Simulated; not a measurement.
## Trial inputs on Hg₃Pt

All trials start from this input:

```yaml
crystal:
  lattice:
    - [4.344221, 0.0, 0.0]
    - [0.0, 4.344221, 0.0]
    - [0.0, 0.0, 4.344221]
  atoms:
    - { symbol: Hg, position: [0.0, 0.5, 0.5] }
    - { symbol: Hg, position: [0.5, 0.0, 0.5] }
    - { symbol: Hg, position: [0.5, 0.5, 0.0] }
    - { symbol: Pt, position: [0.0, 0.0, 0.0] }
basis:
  ecutwfc: 420
kpoints:
  mp_grid: { grid: [4, 4, 4] }
hamiltonian:
  xc: pbe
scf:
  occupations: { method: gaussian, width: 0.1 }
output:
  forces: true
  stress: true
  eigenvalues: true
```

Command:

```bash
dft run input.yaml --threads 1 --pin off --max-ram 1331MiB --backend cpu --events-out ev --progress --plain --runs-dir out
```

The run converges in 6 SCF iterations on 10 irreducible k-points: pressure -0.83 GPa, no gap.

Settings here are deliberately varied, not converged. Each trial's input is given as a difference from the reference's; energies are extrapolated to zero smearing where there is one, and pressure is positive in compression. Charged cells sit in a uniform background, and their pressures hang on that convention.

**Question.** Trial 1:

```diff
+total_charge: 2
 basis:
-  ecutwfc: 420
+  ecutwfc: 310
 kpoints:
-  mp_grid: { grid: [4, 4, 4] }
+  mp_grid: { kspacing: 1.0 }
 hamiltonian:
-  xc: pbe
+  xc: pbesol
 scf:
-  occupations: { method: gaussian, width: 0.1 }
+  occupations: { method: fermi_dirac, width: 0.011 }
+  max_iter: 30
+  convergence: { dr2_threshold: "1e-6 eV" }
```

What does the program give?

**Answer.** The run converges in 8 SCF iterations on 4 irreducible k-points: pressure -9.93 GPa (with the neutralising background of the charged cell), no gap. It warns that the cutoff lies under the recommended one, 420 eV for these potentials; that the SCF threshold is loose for the forces; that the SCF threshold is loose for the stress.

**Question.** Trial 2:

```diff
 basis:
-  ecutwfc: 420
+  ecutwfc: "15 Ry"
 kpoints:
-  mp_grid: { grid: [4, 4, 4] }
+  mp_grid: { grid: [4, 5, 3], shift: [0, 0, 0.5] }
 hamiltonian:
-  xc: pbe
+  xc: revpbe
+  dispersion: none
```

How does this run end?

**Answer.** The run converges in 7 SCF iterations on 18 irreducible k-points: pressure 21.94 GPa (unreliable at so low a cutoff), no gap. It warns that the cutoff lies under the recommended one, 420 eV for these potentials; that the mesh lowers the symmetry.

**Question.** Trial 3 (one atom moved):

```diff
 crystal:
   atoms:
-    - { symbol: Hg, position: [0.5, 0.5, 0.0] }
+    - { symbol: Hg, position: [0.5, 0.5, 0.0115095434] }
 scf:
-  occupations: { method: gaussian, width: 0.1 }
+  occupations: { method: fermi_dirac, width: "100 K" }
```

What happens?

**Answer.** The run converges in 6 SCF iterations on 18 irreducible k-points: energy 1.50 meV per atom above the reference, pressure -0.75 GPa, largest force 0.159 eV/Å, no gap.

**Question.** Trial 4:

```diff
 basis:
+  xc_grid: 3
 hamiltonian:
+  dispersion: d3bjatm
 scf:
+  mixing: { beta: 0.12 }
+  max_iter: 54
```

How does this run end?

**Answer.** The run converges in 8 SCF iterations on 10 irreducible k-points: pressure -4.23 GPa, no gap.

**Question.** Trial 5:

```diff
 basis:
-  ecutwfc: 420
+  ecutwfc: 290
```

What does the program give?

**Answer.** The run converges in 7 SCF iterations on 10 irreducible k-points: energy 213 meV per atom above the reference, pressure -1.47 GPa, no gap. It warns that the cutoff lies under the recommended one, 420 eV for these potentials.

**Question.** Trial 6:

```diff
 basis:
-  ecutwfc: 420
+  ecutwfc: 260
```

How does this run end?

**Answer.** The run converges in 7 SCF iterations on 10 irreducible k-points: energy 883 meV per atom above the reference, pressure -1.69 GPa, no gap. It warns that the cutoff lies under the recommended one, 420 eV for these potentials.

**Question.** Trial 7:

```diff
 scf:
-  occupations: { method: gaussian, width: 0.1 }
+  occupations: { method: tetrahedron }
+magnetization:
+  spin_polarized: true
+  initial_magnetization: 3.0
```

What does the program give?

**Answer.** The run converges in 16 SCF iterations on 10 irreducible k-points: energy 6.65 meV per atom below the reference, pressure -0.38 GPa, no gap, cell moment 0.00 μB. It warns that the printed bands weren't solved further after the SCF; that the starting moments were lost; that the state wasn't tested for a lower one; that forces and stress under tetrahedra may miss the energy's slope.

**Question.** Trial 8:

```diff
-basis:
-  ecutwfc: 420
+basis: {}
 kpoints:
-  mp_grid: { grid: [4, 4, 4] }
+  mp_grid: { grid: [1, 1, 1], shift: [0.37, 0.65, 0.76] }
 hamiltonian:
+  dispersion: d3bj
 scf:
+  convergence: { dr2_threshold: "1e-11 eV" }
```

What happens?

**Answer.** The run converges in 10 SCF iterations on 1 irreducible k-point: pressure -4.19 GPa, gap on the sampled k-points 0.91 eV (the reference is a metal, so it comes from the sampling or the changed settings).

**Question.** Trial 9:

```diff
 basis:
+  ecutrho_ratio: 5
 kpoints:
-  mp_grid: { grid: [4, 4, 4] }
+  mp_grid: { kspacing: 0.41 }
```

What happens?

**Answer.** The run converges in 6 SCF iterations on 10 irreducible k-points: energy 0.01 meV per atom above the reference, pressure -0.83 GPa, no gap.

Wall-clock times with 4 atoms in the input: PBE+D3(BJ) single point, 3.2 s; PBEsol single point, 3.9 s; revPBE single point, 4.9 s; PBE single point (6 runs), 2.8 to 17 s each; PBE+D3(BJ)+ATM single point, 8.7 s. They ran on one thread (processor not recorded). This isn't a like-for-like benchmark. The program was a development build.
